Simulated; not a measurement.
Input file for the unnamed code:

Unnamed-code input:
```yaml
crystal:
  lattice:
    - [3.1846151709, 0.0, 0.0]
    - [-1.5923075854, 2.7579576392, 0.0]
    - [0.0, 0.0, 14.4190245247]
  atoms:
    - { symbol: Nb, position: [0.6666666667, 0.3333333333, 0.9175519511] }
    - { symbol: Nb, position: [0.3333333333, 0.6666666667, 0.0824480489] }
    - { symbol: Nb, position: [0.3333333333, 0.6666666667, 0.4175519511] }
    - { symbol: Nb, position: [0.6666666667, 0.3333333333, 0.5824480489] }
    - { symbol: In, position: [0.6666666667, 0.3333333333, 0.25] }
    - { symbol: In, position: [0.3333333333, 0.6666666667, 0.75] }
    - { symbol: C, position: [0.0, 0.0, 0.0] }
    - { symbol: C, position: [0.0, 0.0, 0.5] }
kpoints:
  mp_grid: { grid: [15, 15, 3] }
hamiltonian:
  xc: r2scan
  pseudopotentials: { kind: paw }
scf:
  occupations: { method: gaussian, width: 0.05 }
relax:
  f_tol: 0.01
  max_steps: 60
  cell: { stress_tol: 0.015 }
output: { eigenvalues: true }
```

Output (shortened):

```
Relaxation: its limit of steps is 60 (relax.max_steps)
Pseudopotentials: kind: paw
Pseudopotential: Nb, paw, valence charge 13
Pseudopotential: In, paw, valence charge 13
Pseudopotential: C, paw, valence charge 4
Functional definition: r2SCAN
Crystal: 8 atoms, lattice volume = 126.643 Å³
Basis set: ecut = 500 eV, 3215 PW (Γ), exchange–correlation on 96×96×432 points (64 copies of the dense FFT grid, shifted against one another)
Bands: 52, of which v1, the nominal top of the filled ones, is band 43 counted from 1 (42 counted from 0)
Symmetry: 24 space group operations
Space group: P63/mmc (ITA 194), of the structure as read, at distance tolerance 5.0e-5 Å
k-points: 54 of 675
PAW frozen core: Nb, regenerated for the run's functional
PAW frozen core: In, regenerated for the run's functional
PAW frozen core: C, regenerated for the run's functional
Initial wavefunctions: pseudopotential atomic-orbital guess
Eigensolver: davidson
Functional: x = r2scan, c = r2scan; τ floored in thin density (d = 2e-4 eV/Å³)
all-band conjugate gradients solve this SCF's bands
SCF 1 converged in 8 iterations: F = -29985.700063 eV  dr2 = 1.14e-8
relax step   1: F+E_penalty+E_count = -29985.70006272 eV  Δ(F+E_penalty+E_count) = +0.000e0 eV  max|allowed force component| = 3.518e-2 eV/Å  Δτ_max = 0.0000 Å  P = -0.022 GPa  Ω = 126.643 Å³  (8 SCF iters, dr2 threshold 1.00e-7 eV, accepted)
density extrapolation: transplant  |δρ|_rms = 4.742e-2 e/Å³  SAD shift = 8.190e-3 e/Å³
Crystal: 8 atoms, lattice volume = 126.372 Å³
Basis set: ecut = 500 eV, 3203 PW (Γ), exchange–correlation on 96×96×432 points (64 copies of the dense FFT grid, shifted against one another)
Initial density: handed on by an earlier stage of this run
Initial wavefunctions: those handed on with the density
SCF 2 converged in 6 iterations: F = -29985.700551 eV  dr2 = 1.91e-7
relax step   2: F+E_penalty+E_count = -29985.70055123 eV  Δ(F+E_penalty+E_count) = -4.885e-4 eV  max|allowed force component| = 3.749e-2 eV/Å  Δτ_max = 0.0042 Å  P = +0.113 GPa  Ω = 126.372 Å³  energy of the carried Pulay correction = +1.132e-4 eV  (6 SCF …
density extrapolation: transplant  |δρ|_rms = 4.752e-2 e/Å³  SAD shift = 4.935e-3 e/Å³
Crystal: 8 atoms, lattice volume = 126.615 Å³
SCF 3 converged in 6 iterations: F = -29985.700831 eV  dr2 = 4.10e-8
relax step   3: F+E_penalty+E_count = -29985.70083065 eV  Δ(F+E_penalty+E_count) = -2.794e-4 eV  max|allowed force component| = 1.210e-2 eV/Å  Δτ_max = 0.0029 Å  P = -0.083 GPa  Ω = 126.615 Å³  energy of the carried Pulay correction = +1.173e-5 eV  (6 SCF …
density extrapolation: transplant  |δρ|_rms = 4.745e-2 e/Å³  SAD shift = 1.358e-3 e/Å³
Crystal: 8 atoms, lattice volume = 126.527 Å³
the search or the solves at the SCF's close seem to have found levels that the self-consistency loop had missed (the run counts 1) …
SCF 4 converged in 5 iterations: F = -29985.700912 eV  dr2 = 1.52e-8
relax step   4: F+E_penalty+E_count = -29985.70091238 eV  Δ(F+E_penalty+E_count) = -8.173e-5 eV  max|allowed force component| = 1.048e-3 eV/Å  Δτ_max = 0.0008 Å  P = +0.010 GPa  Ω = 126.527 Å³  energy of the carried Pulay correction = +4.843e-5 eV  (5 SCF …
Crystal: 8 atoms, lattice volume = 126.527 Å³
Initial wavefunctions: pseudopotential atomic-orbital guess (no wavefunctions were taken with the density)
SCF 5 converged in 5 iterations: F = -29985.700862 eV  dr2 = 5.66e-12
relax step   5: F+E_penalty+E_count = -29985.70086171 eV  Δ(F+E_penalty+E_count) = +5.067e-5 eV  max|allowed force component| = 9.925e-4 eV/Å  Δτ_max = 0.0000 Å  P = +0.010 GPa  Ω = 126.527 Å³  stress off target by 1.36e-2 GPa  SCF on the basis re-selected at …
SCF converged after 5 iterations
Stability not checked: this state was not tested for a lower state beside it, because too few of the mixer's solves of this state at the end of the SCF gave a …
Free energy (F): -29985.700862 eV
Harris-Foulkes:  -29985.700862 eV  (|F-HF|=3.64e-12)
Internal energy: -29985.697413 eV  (E = F + TS)
E sigma→0 (E₀):  -29985.699137 eV
Entropy (-TS):   -0.003449 eV (-0.431 meV/atom)
Fermi energy:    16.260874 eV
--- Per-component energies (eV) ---
  E_band       = -303.125559
  E_kinetic    = 2239.636270
  E_local      = -5043.546456  (includes V_loc(G=0)·N_el)
  E_nonlocal   = 1259.262129
  E_hartree    = 1760.880081
  E_xc         = -1179.176487
  E_vxc        = -1295.913395  (∫ρ·V_xc dr)
  E_paw        = -20927.235046  (= ΣΔE_a)
  E_vpaw       = -1065.369534  (= ΣTr[D̂ρ^β])
  E_aug_tail   = 0.000036  (compensation charges beyond the density's cutoff)
  E_vtau       = 81.045151  (kinetic-family band-sum trace: ∫τ·v_τ [+ j·A + Jᵃ·Aᵃ] dr)
  E_ewald      = -8096.629762
  E_core_change = 1.111821  (= ΣΔE_core)
  E_smearing   = -0.003449  (= −TS)
  E_closure    =  0.000000  (closes the sum)
  Σ components = -29985.700862   (vs F -29985.700862, Δ=0.00e0)
--- Forces (eV/Å), atoms counted from 1 ---
  atom   1  Nb     0.00000000     0.00000000    -0.00099254
  atom   2  Nb     0.00000000     0.00000000     0.00099254
  atom   3  Nb     0.00000000     0.00000000    -0.00099254
  atom   4  Nb     0.00000000     0.00000000     0.00099254
  atom   5  In     0.00000000     0.00000000     0.00000000
  atom   6  In     0.00000000     0.00000000     0.00000000
  atom   7  C      0.00000000     0.00000000     0.00000000
  atom   8  C      0.00000000     0.00000000     0.00000000
  max |Σ_I F_I| component: 2.22e-16 eV/Å
--- Stress (GPa, compression-positive) ---
        0.007678       0.000000       0.000000
        0.000000       0.007678       0.000000
        0.000000       0.000000       0.013625
  P = ⅓ Tr σ = 0.0097 GPa (0.097 kbar)
  The stress holds the Pulay correction. Without it, at fixed plane waves, as pw.x and ABINIT print it: P = -0.0573 GPa
  The stress includes an estimate of the error left by incomplete SCF convergence (largest component 0.0000 GPa).
--- Band table (eV; the first three rows and the last of 54) ---
  k-point 0: bands = ["-40.9663", "-40.9661", "-40.8628", "-40.8627", "-16.7245", "-16.7200", "-16.0803", "-16.0750", "-16.0284", "-16.0284", "-16.0283", "-16.0283", "-15.9484", "-15.9484", "-15.9484", "-15.9484", "0.9601", "0.9638", "0.9827", "0.9827", …
  k-point 1: bands = ["-40.9662", "-40.9662", "-40.8628", "-40.8627", "-16.7234", "-16.7211", "-16.0790", "-16.0763", "-16.0283", "-16.0283", "-16.0283", "-16.0283", "-15.9485", "-15.9485", "-15.9484", "-15.9484", "0.9610", "0.9629", "0.9828", "0.9828", …
  k-point 2: bands = ["-40.9623", "-40.9621", "-40.8608", "-40.8607", "-16.7172", "-16.7129", "-16.1042", "-16.1004", "-16.0384", "-16.0384", "-16.0345", "-16.0332", "-15.9711", "-15.9709", "-15.9506", "-15.9506", "0.9656", "0.9671", "0.9854", "0.9875", …
  k-point 53: bands = ["-40.8351", "-40.8351", "-40.8351", "-40.8351", "-16.5759", "-16.5757", "-16.5380", "-16.5380", "-16.5374", "-16.5374", "-16.3031", "-16.3028", "-16.1258", "-16.1258", "-16.1254", "-16.1254", "1.0755", "1.0772", "1.0878", "1.0878", …
  band table: 52 of 52 bands, residual norms ≤ 1.0e-3 eV
--- Relaxed structure (4 steps of the walk, 4 accepted, 1 SCFs on fresh bases) ---
  F+E_penalty+E_count = -29985.70086171 eV   max|allowed force component| = 9.925e-4 eV/Å   (the final SCF, on the basis selected at the relaxed cell)
to start a new deck from the relaxed geometry:
  cell:  # Å, volume = 126.5267 Å³
    - [3.1792584275793847, -2.881897254525914e-11, 0.0]
    - [-1.5896292137647343, 2.7533185634939255, 0.0]
    - [0.0, 0.0, 14.454397879997508]
  atoms:
    - { symbol: Nb, position: [0.6666666666666667, 0.33333333333333337, 0.9174073180105421] }
    - { symbol: Nb, position: [0.3333333333333333, 0.6666666666666669, 0.08259268198945804] }
    - { symbol: Nb, position: [0.3333333333333333, 0.6666666666666669, 0.417407318010542] }
    - { symbol: Nb, position: [0.6666666666666667, 0.33333333333333337, 0.582592681989458] }
    - { symbol: In, position: [0.6666666666666667, 0.33333333333333337, 0.25] }
    - { symbol: In, position: [0.3333333333333333, 0.6666666666666669, 0.75] }
    - { symbol: C, position: [0.0, 0.0, 0.0] }
    - { symbol: C, position: [0.0, 0.0, 0.5] }
```

Cost: about 2.8 core-minutes (a rough figure) on shared cores.

Space group P6_3/mmc. The first step of the workflow began from a Materials Project structure, measured or hypothetical; the Crystallography Open Database copy checked does not list it. Whether it is the stable phase at ambient conditions was not checked. Symmetry was held in the r²SCAN relaxation; whether a distortion lowers the energy is not shown. The run is not spin-polarised. Scalar-relativistic: spin–orbit coupling is off unless named, which matters more the heavier the elements.

Potentials: the later of the program's two PAW sets.

The unnamed code is a plane-wave DFT program.
